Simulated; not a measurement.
Input:

Input:
```yaml
crystal:
  lattice:
    - [3.9894723555, 0.0, 0.0]
    - [-1.9947361778, 3.4549844076, 0.0]
    - [0.0, 0.0, 4.8655641335]
  atoms:
    - { symbol: Y, position: [0.3333333333, 0.6666666667, 0.75] }
    - { symbol: Y, position: [0.6666666667, 0.3333333333, 0.25] }
    - { symbol: N, position: [0.3333333333, 0.6666666667, 0.25] }
    - { symbol: N, position: [0.6666666667, 0.3333333333, 0.75] }
kpoints:
  mp_grid: { grid: [8, 8, 6] }
basis: { xc_grid: 2 }
hamiltonian:
  xc: pbesol
  pseudopotentials: { kind: paw }
scf:
  occupations: { method: gaussian, width: 0.01 }
relax:
  f_tol: 0.002
  max_steps: 60
  cell: { stress_tol: 0.015 }
output: { eigenvalues: true }
```

Output (shortened):

```
Pseudopotential: Y, paw, valence charge 11
Pseudopotential: N, paw, valence charge 5
Functional definition: PBEsol
Crystal: 4 atoms, lattice volume = 67.065 Å³
Basis set: ecut = 420 eV, 1337 PW (Γ), exchange–correlation on 54×54×72 points (8 copies of the dense FFT grid, shifted against one another)
Bands: 20, of which v1, the nominal top of the filled ones, is band 16 counted from 1 (15 counted from 0)
Symmetry: 24 space group operations
Space group: P63/mmc (ITA 194), of the structure as read, at distance tolerance 4.1e-5 Å
k-points: 40 of 384
SCF iter   1: F=—  HF=-8354.022607 eV  |F-HF|=—  |Δ(HF+E_count)|=         —  Δρ=1.45e-2  dr2=1.72e-1  ethr=1.77e-3  ⟨swp⟩=5.3  Hψ=3666  notcnv=0
preconditioner: auto → Resta (q_TF=auto, 2.412 Å⁻¹)
SCF iter   2: F=—  HF=-8353.990108 eV  |F-HF|=—  |Δ(HF+E_count)|=   3.25e-2  Δρ=5.66e-3  dr2=1.99e-2  ethr=5.37e-4  ⟨swp⟩=2.0  Hψ=1541  notcnv=0
SCF iter   3: F=—  HF=-8353.985860 eV  |F-HF|=—  |Δ(HF+E_count)|=   4.25e-3  Δρ=1.15e-3  dr2=7.54e-4  ethr=6.22e-5  ⟨swp⟩=2.0  Hψ=1258  notcnv=0
SCF iter   4: F=—  HF=-8353.985813 eV  |F-HF|=—  |Δ(HF+E_count)|=   4.72e-5  Δρ=1.59e-4  dr2=3.33e-5  ethr=2.36e-6  ⟨swp⟩=2.8  Hψ=1454  notcnv=0
SCF iter   5: F=—  HF=-8353.985788 eV  |F-HF|=—  |Δ(HF+E_count)|=   2.49e-5  Δρ=4.00e-5  dr2=7.73e-7  ethr=1.04e-7  ⟨swp⟩=2.0  Hψ=1031  notcnv=0
SCF iter   6: F=-8353.985788 eV  HF=-8353.985788 eV  |F-HF|=6.17e-9  |Δ(HF+E_count)|=   3.92e-7  Δρ=7.76e-6  dr2=3.95e-8  ethr=3.13e-10  ⟨swp⟩=5.0  Hψ=3441  notcnv=0
SCF 1 converged in 6 iterations: F = -8353.985788 eV  dr2 = 3.95e-8
relax step   1: F+E_penalty+E_count = -8353.98578809 eV  Δ(F+E_penalty+E_count) = +0.000e0 eV  max|allowed force component| = 1.619e-16 eV/Å  Δτ_max = 0.0000 Å  P = -0.006 GPa  Ω = 67.065 Å³  (6 SCF iters, dr2 threshold 1.00e-7 eV, accepted)
Crystal: 4 atoms, lattice volume = 67.065 Å³
iter 1 solved again at ethr=1.46e-7 eV; its pass at ethr=3.10e-3 eV (dr2=4.67e-5 eV) is discarded
SCF iter   1: F=—  HF=-8353.985814 eV  |F-HF|=—  |Δ(HF+E_count)|=         —  Δρ=8.25e-6  dr2=4.40e-8  ethr=1.46e-7  ⟨swp⟩=3.1  Hψ=5948  notcnv=0
preconditioner: auto → Resta (q_TF=auto, 2.412 Å⁻¹)
SCF iter   2: F=—  HF=-8353.985788 eV  |F-HF|=—  |Δ(HF+E_count)|=   2.61e-5  Δρ=4.97e-6  dr2=1.21e-8  ethr=1.37e-10  ⟨swp⟩=2.1  Hψ=1444  notcnv=0
SCF iter   3: F=—  HF=-8353.985788 eV  |F-HF|=—  |Δ(HF+E_count)|=   1.95e-9  Δρ=2.58e-6  dr2=3.88e-9  ethr=3.77e-11  ⟨swp⟩=2.0  Hψ=1035  notcnv=0
SCF iter   4: F=—  HF=-8353.985788 eV  |F-HF|=—  |Δ(HF+E_count)|=   2.41e-9  Δρ=5.61e-7  dr2=1.78e-10  ethr=1.21e-11  ⟨swp⟩=2.6  Hψ=1319  notcnv=0
SCF iter   5: F=—  HF=-8353.985788 eV  |F-HF|=—  |Δ(HF+E_count)|=    0.00e0  Δρ=1.56e-7  dr2=2.52e-11  ethr=1.00e-12  ⟨swp⟩=2.1  Hψ=1353  notcnv=0
SCF iter   6: F=-8353.985788 eV  HF=-8353.985788 eV  |F-HF|=3.64e-12  |Δ(HF+E_count)|=  5.46e-12  Δρ=3.15e-8  dr2=1.21e-12  ethr=1.00e-12  ⟨swp⟩=4.0  Hψ=3277  notcnv=0
SCF 2 converged in 6 iterations: F = -8353.985788 eV  dr2 = 1.21e-12
relax step   2: F+E_penalty+E_count = -8353.98578811 eV  Δ(F+E_penalty+E_count) = -1.352e-8 eV  max|allowed force component| = 1.943e-16 eV/Å  Δτ_max = 0.0000 Å  P = -0.006 GPa  Ω = 67.065 Å³  stress off target by 6.31e-3 GPa  SCF on the basis re-selected at …
basis re-selected at this cell: Δ(F+E_penalty+E_count) = -1.352e-8 eV, ΔP = +0.000 GPa vs the last step
the relaxation is at rest under the 24 symmetry operations that the run kept from its start: a minimum is not shown …
SCF converged after 6 iterations
Free energy (F): -8353.985788 eV
Harris-Foulkes:  -8353.985788 eV  (|F-HF|=3.64e-12)
Internal energy: -8353.985788 eV  (E = F + TS)
E sigma→0 (E₀):  -8353.985788 eV
Fermi energy:    10.243995 eV
--- Per-component energies (eV) ---
  E_band       = -164.955475
  E_kinetic    = 874.271631
  E_local      = -1540.251590  (includes V_loc(G=0)·N_el)
  E_nonlocal   = 193.764282
  E_hartree    = 503.672645
  E_xc         = -466.228280
  E_vxc        = -553.316200  (∫ρ·V_xc dr)
  E_paw        = -5791.141052  (= ΣΔE_a)
  E_vpaw       = -146.769099  (= ΣTr[D̂ρ^β])
  E_aug_tail   = 0.000181  (compensation charges beyond the density's cutoff)
  E_ewald      = -2128.427347
  E_core_change = 0.353743  (= ΣΔE_core)
  E_smearing   =  0.000000  (= −TS)
  E_closure    = 0.000000  (closes the sum)
  Σ components = -8353.985788   (vs F -8353.985788, Δ=0.00e0)
  [band-id]    e_kinetic+e_local+e_nonlocal+2·e_hartree+e_vxc+e_vpaw+e_augmentation_tail = -164.955505   (vs E_band -164.955475, Δ=-3.07e-5)
--- Forces (eV/Å), atoms counted from 1 ---
  atom   1  Y      0.00000000     0.00000000     0.00000000
  atom   2  Y      0.00000000     0.00000000     0.00000000
  atom   3  N      0.00000000     0.00000000     0.00000000
  atom   4  N      0.00000000     0.00000000     0.00000000
  max |Σ_I F_I| component: 1.67e-16 eV/Å
--- Stress (GPa, compression-positive) ---
       -0.005699       0.000000       0.000000
        0.000000      -0.005699       0.000000
        0.000000       0.000000      -0.006305
  P = ⅓ Tr σ = -0.0059 GPa (-0.059 kbar)
--- Band table (eV; the first three rows and the last of 40) ---
  k-point 0: bands = ["-30.7503", "-30.5741", "-11.3142", "-10.9067", "-10.9067", "-10.6055", "-10.6055", "-10.4010", "-2.7672", "-2.4688", "7.5950", "7.5950", "7.8468", "7.8468", "8.6434", "9.8770", "11.7520", "12.8941", "12.8941", "15.0726"]
  k-point 1: bands = ["-30.7386", "-30.5859", "-11.2765", "-10.8866", "-10.8866", "-10.6257", "-10.6257", "-10.4924", "-2.6125", "-2.3655", "7.5368", "7.5368", "7.7663", "7.7663", "8.2786", "9.0678", "11.9948", "13.2813", "13.2813", "15.5682"]
  k-point 2: bands = ["-30.7064", "-30.6183", "-11.1590", "-10.8315", "-10.8315", "-10.7138", "-10.6809", "-10.6809", "-2.2833", "-2.1540", "7.4509", "7.4509", "7.5942", "7.5942", "7.6063", "7.8959", "12.5141", "14.2852", "14.2852", "14.3441"]
  k-point 39: bands = ["-30.6430", "-30.6430", "-11.5060", "-11.5060", "-10.9072", "-10.9072", "-10.4688", "-10.4688", "-1.3387", "-1.3387", "6.6822", "6.6822", "8.1081", "8.1081", "8.5477", "8.5477", "12.2869", "12.2869", "14.9099", "14.9099"]
--- Relaxed structure (1 steps of the walk, 1 accepted, 1 SCFs on fresh bases) ---
  F+E_penalty+E_count = -8353.98578811 eV   max|allowed force component| = 1.943e-16 eV/Å   (the final SCF, on the basis selected at the relaxed cell)
  cell:  # Å, volume = 67.0648 Å³
    - [3.98947235552382, 2.886747134209758e-11, 0.0]
    - [-1.99473617778691, 3.454984407564938, 0.0]
    - [0.0, 0.0, 4.8655641335]
  atoms:
    - { symbol: Y, position: [0.3333333333333333, 0.6666666666666666, 0.7499999999999999] }
    - { symbol: Y, position: [0.6666666666666667, 0.3333333333333333, 0.25] }
    - { symbol: N, position: [0.3333333333333333, 0.6666666666666666, 0.25] }
    - { symbol: N, position: [0.6666666666666667, 0.3333333333333333, 0.7499999999999999] }
```

Cost: around 7 core-seconds (rough) on shared cores.

Space group P6_3/mmc. The first step of the workflow began from a Materials Project structure, measured or hypothetical; the Crystallography Open Database copy checked does not list it. COD files the formula under space group No. 225. Its standing as an ambient phase is unchecked. Symmetry was held in the PBEsol relaxation; its stability against distortions is not shown here. The run is not spin-polarised. Scalar-relativistic: spin–orbit coupling is off unless named, which matters more the heavier the elements.

Potentials: the later of the program's two PAW sets.

The program is a plane-wave DFT code.
